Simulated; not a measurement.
Bi₂Te₃ under strain — 209Bi NMR of the central transition

Cell: an entry of the Crystallography Open Database (COD), relaxed with PBE at fixed cell and then changed (z stretched by 2 %, ions relaxed).

```
Bi Te
1.0
     2.19300    1.26613   10.36898
    -2.19300    1.26613   10.36898
     0.00000   -2.53226   10.36898
Bi Te
2 3
Direct
  0.39923 0.39923 0.39923
  0.60077 0.60077 0.60077
  0.00000 0.00000 0.00000
  0.21142 0.21142 0.21142
  0.78858 0.78858 0.78858
```

Sites (sets of like atoms) are named by element and the number of their first atom in this list.

Method: Kohn–Sham DFT, PBE, plane waves and PAW, scalar-relativistic, 420 eV cutoff, Γ-centred 12×12×12 k-points, Fermi–Dirac smearing 0.02 eV.

209Bi has I = 9/2 and Q = -516.0 mb (Pyykkö 2018); at 18.8 T its Larmor frequency is ν₀ = 130.9 MHz (from the bare nuclear moment; shielding lowers the observed one by a per cent or two). Only the quadrupole interaction is simulated: positions count from each site's isotropic chemical shift, and J coupling is left out, as are shift anisotropy and dipolar coupling, which fast spinning averages.

Simulated pattern of one Bi site (fast magic-angle spinning, Gaussian broadening 0.6 kHz):

```tsv
offset (kHz)	height
-36.93	0
-36.06	0
-35.19	3
-34.33	4
-33.46	4
-32.59	4
-31.72	4
-30.86	5
-29.99	5
-29.12	5
-28.25	5
-27.39	5
-26.52	5
-25.65	5
-24.78	5
-23.92	6
-23.05	7
-22.18	71
-21.32	67
-20.45	46
-19.58	40
-18.71	35
-17.85	34
-16.98	32
-16.11	32
-15.24	31
-14.38	31
-13.51	31
-12.64	32
-11.77	33
-10.91	34
-10.04	35
-9.17	38
-8.30	42
-7.44	48
-6.57	60
-5.70	100
-4.83	66
-3.97	0
-3.10	0
```

Task: Which |C_Q| and η does the pattern imply?

Result: The pattern spans 30.4 kHz before broadening and its centre of gravity is at -14.2 kHz, which fixes P_Q; the places of the horns and steps fix η. That gives P_Q = 36.5 MHz, |C_Q| = 36.5 MHz and η = 0.00. The sign of C_Q can't be read from the pattern.

An axis of threefold or higher order runs through Bi, so V_zz lies along it and η is zero.

Spin–orbit coupling is left out, which by the program's warning shifts gradients at and beside heavy atoms such as Bi by some per cent, and by up to a factor of two. Newer work puts Q(²⁰⁹Bi) near −420 mb, which would lower these couplings by about a fifth. With a gap of 0.4 eV on this mesh, the gradients can still move by some per cent as the k-mesh gets denser.

The relaxation (3 steps) took 4.1 min of wall time (4.1 min of CPU time) and 1.5 GiB at its peak, on 1 thread of Intel Xeon Platinum 8259CL CPU @ 2.50GHz (Skylake/Cascade Lake) (x86_64; 16 cores open to the job, memory cap 3.0 GiB, no GPU), a shared host with a load of 0.4 a core.
